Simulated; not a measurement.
**MoPdRuRh under strains and displacements**

Computed with an electronic-structure code, DFT PBE, scalar-relativistic, plane waves, PAW.

Settings: cutoff 420 eV, Γ-centred mesh 18×18×6 on the computed 4-atom cell, Gaussian smearing of 0.10 eV; no spin polarisation.

Reference cell:

```yaml
crystal:
  lattice:
    - [2.77935, 0.00000, 0.00000]
    - [-1.38968, 2.40699, 0.00000]
    - [0.00000, 0.00000, 8.91732]
  atoms:
    - { symbol: Mo, position: [0.00000, 0.00000, 0.62303] }
    - { symbol: Ru, position: [0.33333, 0.66667, 0.38390] }
    - { symbol: Pd, position: [0.00000, 0.00000, 0.12743] }
    - { symbol: Rh, position: [0.33333, 0.66667, 0.86564] }
```

Each variant moves atoms of this cell by the vectors given, if any (Å), and then applies a symmetric strain (tensor components, Cartesian axes). The reference cell isn't relaxed at this level. Energies are per atom at zero smearing, counted from the lowest variant. Pressure is positive in compression.

1. strain (xx yy zz yz xz xy, %) -2.67 -2.67 -5.67 0.00 0.00 0.00; moves: Mo1 (0.000, 0.000, -0.019); Ru2 (0.000, 0.000, -0.023); Pd3 (0.000, 0.000, 0.051); Rh4 (0.000, 0.000, -0.010)
2. strain (xx yy zz yz xz xy, %) 3.33 3.33 -2.67 0.00 0.00 0.00; moves: Mo1 (0.000, 0.000, -0.123); Ru2 (0.000, 0.000, 0.133); Pd3 (0.000, 0.000, -0.065); Rh4 (0.000, 0.000, 0.055)
3. strain (xx yy zz yz xz xy, %) 3.49 3.49 -5.51 0.00 0.00 0.00; moves: Mo1 (0.000, 0.000, 0.082); Ru2 (0.000, 0.000, -0.172); Pd3 (0.000, 0.000, 0.203); Rh4 (0.000, 0.000, -0.112)

```json
{"result": "A", "ΔE (meV/atom)": "0.0", "P (GPa)": "32.06", "largest force (eV/Å)": "1.18"}
{"result": "B", "ΔE (meV/atom)": "154.7", "P (GPa)": "6.85", "largest force (eV/Å)": "4.28"}
{"result": "C", "ΔE (meV/atom)": "19.4", "P (GPa)": "-3.51", "largest force (eV/Å)": "3.35"}
```

Which variant gave which result?

A is 1, B is 3, C is 2. The pressure falls as the cell grows: from the smallest volume to the largest the variants are 1, 3, 2.

Spin polarisation was left out, and a magnetic state may lie lower.

Time and hardware: 3 timed runs behind this (PBE single point; inputs of 4 atoms) took 87 s to 2 min of wall time each, on one thread (processor not recorded). Launch command: `dft run input.yaml --threads 1 --pin off --max-ram 1331MiB --backend cpu --events-out ev --progress --plain --runs-dir out`. The program was a development build.
